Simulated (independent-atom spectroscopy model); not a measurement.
**X-ray reflectivity of SiO₂ / La / SrTiO₃ / Si**

Simulated: specular X-ray reflectivity by Parratt recursion with Névot-Croce roughness and Henke factors; no beam divergence or background; θ is the grazing angle of incidence, not 2θ. Photon energy 8047.8 eV; layers from the top.

```tsv
layer	density (g/cm³)	thickness (nm)	roughness of its top (nm)
SiO₂	1.9	13.1	0.62
La	5.72	8.64	0.21
SrTiO₃	4.85	11.1	0.51
Si	2.33	substrate	0.56
```

| θ (°) | log₁₀ R |
| --- | --- |
| 0.08 | -0.01 |
| 0.11 | -0.01 |
| 0.14 | -0.01 |
| 0.17 | -0.02 |
| 0.2 | -0.04 |
| 0.23 | -0.09 |
| 0.26 | -0.23 |
| 0.29 | -0.57 |
| 0.32 | -0.84 |
| 0.35 | -1.21 |
| 0.38 | -1.49 |
| 0.41 | -1.21 |
| 0.44 | -1.25 |
| 0.47 | -1.61 |
| 0.5 | -2.37 |
| 0.53 | -3.98 |
| 0.56 | -3.75 |
| 0.59 | -2.99 |
| 0.62 | -2.49 |
| 0.65 | -2.36 |
| 0.68 | -2.53 |
| 0.71 | -2.99 |
| 0.74 | -3.06 |
| 0.77 | -2.76 |
| 0.8 | -2.73 |
| 0.83 | -2.94 |
| 0.86 | -3.31 |
| 0.89 | -3.58 |
| 0.92 | -3.75 |
| 0.95 | -3.90 |
| 0.98 | -3.54 |
| 1.01 | -3.22 |
| 1.04 | -3.16 |
| 1.07 | -3.32 |
| 1.1 | -3.76 |
| 1.13 | -4.56 |
| 1.16 | -4.55 |
| 1.19 | -4.29 |
| 1.22 | -4.20 |
| 1.25 | -4.01 |
| 1.28 | -3.86 |
| 1.31 | -3.88 |
| 1.34 | -4.06 |
| 1.37 | -4.20 |
| 1.4 | -4.08 |
| 1.43 | -3.98 |
| 1.46 | -4.03 |
| 1.49 | -4.23 |
| 1.52 | -4.53 |
| 1.55 | -4.83 |

The reflectivity stays below one half from 0.29° on. Away from its ends the grid shows 6 minima deeper than 0.02 in log₁₀ R, and log₁₀ R is -4.8 at 1.55°.
